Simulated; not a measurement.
The cell comes from COD entry 1537629, which wasn't checked; take it as a given geometry.

Input and log of a run on ScIr: DFT, PBEsol, PAW with the program's default frozen-core files, scalar-relativistic.

Command: `dft run input.yaml --threads 1 --pin off --max-ram 3072MiB --backend cpu --events-out ev --progress --plain --runs-dir out` The run took 14 s on 1 thread of Arm Neoverse V2, on a shared host, peak memory 0.4 GiB.

```yaml
crystal:
  lattice:
    - [3.206, 0.0, 0.0]
    - [0.0, 3.206, 0.0]
    - [0.0, 0.0, 3.206]
  atoms:
    - { symbol: Sc, position: [0.5, 0.5, 0.5] }
    - { symbol: Ir, position: [0.0, 0.0, 0.0] }
kpoints:
  mp_grid: { grid: [11, 11, 11] }
  band_path:
    path:
      - [0.0, 0.0, 0.0]
      - [0.0, 0.5, 0.0]
      - [0.5, 0.5, 0.0]
      - [0.0, 0.0, 0.0]
      - [0.5, 0.5, 0.5]
      - [0.0, 0.5, 0.0]
      - [0.5, 0.5, 0.5]
      - [0.5, 0.5, 0.0]
    npoints: 14
scf:
  occupations: { method: fermi_dirac, width: 0.05 }
hamiltonian:
  xc: pbesol
  pseudopotentials: { kind: paw }
output:
  forces: true
  stress: true
  eigenvalues: true
  efg: { contact_densities: true }
  populations: true
  bader: true
  dos: { projected: true, de: 0.2, e_range: [-14, 8] }
  write_density: true
  write_potential: true
  elf: true
  volumetric_format: npy
```

The log:

```
Ir: output.efg is read without spin–orbit coupling, which moves field gradients at and beside such atoms by some per cent and up to a factor of two; PAW files take it under magnetization.noncollinear and magnetization.spin_orbit
Engine: dft
Pseudopotentials: kind: paw
Pseudopotential: Sc, paw, valence charge 11, recommended cutoff 420 eV (normal)
Pseudopotential: Ir, paw, valence charge 17, recommended cutoff 420 eV (normal)
Functional definition: PBEsol
  exchange = pbesol_x
  correlation = pbesol_c
Crystal: 2 atoms, lattice volume = 32.953 Å³
Basis set: ecut = 420 eV, 619 PW (Γ), exchange–correlation on 48×48×48 points (8 copies of the dense FFT grid, shifted against one another)
Bands: 18, of which v1, the nominal top of the filled ones, is band 14 counted from 1 (13 counted from 0)
Symmetry: 48 space group operations
Space group: Pm-3m (ITA 221), of the structure as read, at distance tolerance 3.2e-5 Å
k-points: 56 of 1331
Non-local potential: Sc, projectors of the file, l = 0: 3, l = 1: 2, l = 2: 3, l = 3: 1
Non-local potential: Ir, projectors of the file, l = 0: 3, l = 1: 2, l = 2: 2, l = 3: 1
PAW form: soft (Blöchl's): semilocal exchange-correlation on the pseudo side does not see the compensation charge
PAW frozen core: Sc, regenerated for the run's functional, and the local potential with it (the file was generated under x = pbe(κ = 0.804, μ = 0.2195149727645171), c = pbe(β = 0.06672455060314922))
PAW frozen core: Ir, regenerated for the run's functional, and the local potential with it (the file was generated under x = pbe(κ = 0.804, μ = 0.2195149727645171), c = pbe(β = 0.06672455060314922))
PAW one-centre angular grid: Sc, 590 points (default); XC on 64 Gauss nodes
PAW one-centre angular grid: Ir, 590 points (default); XC on 64 Gauss nodes
Initial density: superposition of atomic densities (neutral atoms: chi_scale 0, normalization atom), corrected by the library's trained network
Initial wavefunctions: pseudopotential atomic-orbital guess
Functional: x = pbesol(κ = 0.804, μ = 0.12345679012345678), c = pbesol(β = 0.046)
SCF iter   1: F=—  HF=-13912.440099 eV  |F-HF|=—  |Δ(HF+E_count)|=         —  Δρ=1.01e-2  dr2=5.48e-2  ethr=1.77e-3  ⟨swp⟩=3.6  Hψ=4038  notcnv=0
preconditioner: auto → none  [insulator: Δε(μ)=0.230 eV  Ē_g=5.283 eV  σ=0.050 eV  W_gap=0.81  n_scr=6 (ndim 8)  ℏωp=22.4 eV  f_vac=0.000  D(μ)=0.12/eV (n_scr^D=0)  ε∞_Penn≈19.0]
SCF iter   2: F=—  HF=-13912.432393 eV  |F-HF|=—  |Δ(HF+E_count)|=   7.71e-3  Δρ=2.89e-3  dr2=4.88e-3  ethr=1.96e-4  ⟨swp⟩=2.0  Hψ=1668  notcnv=0
SCF iter   3: F=—  HF=-13912.431718 eV  |F-HF|=—  |Δ(HF+E_count)|=   6.75e-4  Δρ=8.40e-4  dr2=3.63e-4  ethr=1.74e-5  ⟨swp⟩=1.7  Hψ=1047  notcnv=0
SCF iter   4: F=—  HF=-13912.431671 eV  |F-HF|=—  |Δ(HF+E_count)|=   4.70e-5  Δρ=1.36e-4  dr2=1.99e-6  ethr=1.29e-6  ⟨swp⟩=2.0  Hψ=1135  notcnv=0
SCF iter   5: F=—  HF=-13912.431679 eV  |F-HF|=—  |Δ(HF+E_count)|=   7.48e-6  Δρ=7.53e-6  dr2=1.38e-8  ethr=7.09e-9  ⟨swp⟩=2.5  Hψ=1404  notcnv=0
SCF iter   6: F=-13912.431679 eV  HF=-13912.431679 eV  |F-HF|=8.55e-11  |Δ(HF+E_count)|=   2.16e-9  Δρ=1.56e-6  dr2=3.31e-10  ethr=4.91e-11  ⟨swp⟩=4.3  Hψ=5034  notcnv=0
SCF 1 converged in 6 iterations: F = -13912.431679 eV  dr2 = 3.31e-10
  greatest PAW one-centre occupation: 1.000 electrons in one spin orbital (limit 2), on the Ir atom at site 1 (counted from 0), in its partial waves of l = 0
NSCF: frozen V_eff on 99 k-points
SCF converged after 6 iterations
Free energy (F): -13912.431679 eV
Harris-Foulkes:  -13912.431679 eV  (|F-HF|=8.55e-11)
Internal energy: -13912.430142 eV  (E = F + TS)
E sigma→0 (E₀):  -13912.430911 eV
Entropy (-TS):   -0.001537 eV (-0.768 meV/atom)
Fermi energy:    17.934605 eV
--- Per-component energies (eV) ---
  E_band       = -276.790242
  E_kinetic    = 886.303455
  E_local      = -2019.436711  (includes V_loc(G=0)·N_el)
  E_nonlocal   = 159.467235
  E_hartree    = 738.563482
  E_xc         = -371.069577
  E_vxc        = -429.900891  (∫ρ·V_xc dr)
  E_paw        = -10020.658652  (= ΣΔE_a)
  E_vpaw       = -350.350914  (= ΣTr[D̂ρ^β])
  E_aug_tail   = 0.000068  (compensation charges beyond the density's cutoff)
  E_ewald      = -3285.993752
  E_core_change = 0.394310  (= ΣΔE_core)
  E_smearing   = -0.001537  (= −TS)
  E_closure    = -0.000000  (closes the sum)
  Σ components = -13912.431679   (vs F -13912.431679, Δ=0.00e0)
--- Forces (eV/Å), atoms counted from 1 ---
  atom   1  Sc     0.00000000    -0.00000000     0.00000000
  atom   2  Ir    -0.00000000     0.00000000     0.00000000
  max |Σ_I F_I| component: 4.51e-29 eV/Å
--- Stress (GPa, compression-positive) ---
       -2.773817       0.000000       0.000000
        0.000000      -2.773817       0.000000
        0.000000       0.000000      -2.773817
  P = ⅓ Tr σ = -2.7738 GPa (-27.738 kbar)
--- PAW observables at the nuclei: V_zz in 10²¹ V/m², potentials from the cell's mean, atoms counted from 1 ---
  atom   1  Sc V_zz =    +0.000000   η = 0.0000   by run symmetry: forbidden
            electrostatic potential = -2380.100933 V   contact ρ = 48431.721463 e/Å³
  atom   2  Ir V_zz =    +0.000000   η = 0.0000   by run symmetry: forbidden
            electrostatic potential = -15787.887457 V   contact ρ = 11152200.512519 e/Å³
--- Band table (eV; the first three rows and the last of 56) ---
  k-point 0: bands = ["-74.0832", "-30.9896", "-30.9164", "-30.9164", "-30.9164", "-9.6126", "-9.6126", "-9.6126", "9.9844", "13.0210", "13.0210", "16.1406", "16.1406", "16.1406", "20.2347", "20.2347", "22.3454", "22.3454"]
  k-point 1: bands = ["-74.0831", "-31.0285", "-30.9159", "-30.9159", "-30.8802", "-9.6383", "-9.6118", "-9.6118", "10.1490", "13.0874", "13.1358", "16.1018", "16.1018", "16.1808", "20.0798", "20.2782", "21.9532", "21.9532"]
  k-point 2: bands = ["-74.0827", "-31.0876", "-30.9145", "-30.9145", "-30.8285", "-9.7069", "-9.6097", "-9.6097", "10.6205", "13.2778", "13.4573", "16.0013", "16.0013", "16.2931", "19.6592", "20.3390", "21.1924", "21.1924"]
  k-point 55: bands = ["-74.0777", "-30.9720", "-30.9707", "-30.9707", "-30.9079", "-9.8476", "-9.8476", "-9.8460", "14.2616", "14.3413", "14.3413", "16.6611", "16.6611", "16.6653", "18.0393", "18.0393", "22.3320", "22.3320"]
--- Löwdin populations: 2 sites ---
  site symbol       q [e]
     0     Sc     10.7574
     1     Ir     16.9867
  spilling = 0.009138 (of n_electrons = 28.000000)
--- Bader charges: 2 sites ---
  site symbol  charge [e]  shift [e]
     0     Sc      1.5248     0.0000
     1     Ir     -1.5248     0.0000
  estimated error of the sums over rays = 2.7e-4 e
```
